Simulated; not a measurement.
Zr:
Space group P6/mmm (No. 191); a = 5.0427 Å, b = 5.0427 Å, c = 3.1490 Å, α = 90.00°, β = 90.00°, γ = 120.00°

```
atom  site  symmetry       x       y       z
----  ----  --------  ------  ------  ------
Zr      1a     6/mmm  0.0000  0.0000  0.0000
Zr      2d      -6m2  0.3333  0.6667  0.5000
```

This is the PBE-relaxed structure.

**Question.** All from DFT-PBE with PAW potentials, unless another level is named. Estimate the density of states at the Fermi level.

**Answer.** 0.90 states/eV per atom (mean over ±0.08 eV).

**Question.** And the gap with spin–orbit coupling?

**Answer.** none (metallic).

This is a known high-pressure phase of the composition, computed here at zero pressure and temperature. Symmetry was held in the PBE relaxation; its stability against distortions is not shown here. No spin polarisation was allowed. Axis ratios of metals converge slowly with the k-mesh, so a and c are less sure than the volume. Spin–orbit coupling is left out wherever it is not named.

Potentials: the earlier of the program's two PAW sets.
